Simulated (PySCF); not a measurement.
## What different calculations give for the cation CCl3+ (SMILES Cl[C+](Cl)Cl, charge +1, singlet)

**Molecular properties.** Highest occupied level: -15.16 eV (B3LYP/def2-TZVPD, PySCF) [1]. Highest occupied level: -15.17 eV (B3LYP/def2-TZVPD, PySCF) [2]. Highest occupied level: -13.98 eV (PBE/def2-TZVPD, PySCF) [1]. Mean static polarisability: 50.7 bohr³ (B3LYP/def2-TZVPD, PySCF) [1]. Mean static polarisability: 51.1 bohr³ (B3LYP/def2-TZVPD, PySCF) [2]. Mean static polarisability: 51.4 bohr³ (PBE/def2-TZVPD, PySCF) [1]. Orbital gap: 4.99 eV (B3LYP/def2-TZVPD, PySCF) [1]. Orbital gap: 4.96 eV (B3LYP/def2-TZVPD, PySCF) [2]. Orbital gap: 3.19 eV (PBE/def2-TZVPD, PySCF) [1].

[1] gas phase, geometry PBE0-D3(BJ)/def2-SVP. [2] gas phase, geometry TPSSh-D3(BJ)/def2-SVP.

Levels differ between rows, so values are not all on one footing.
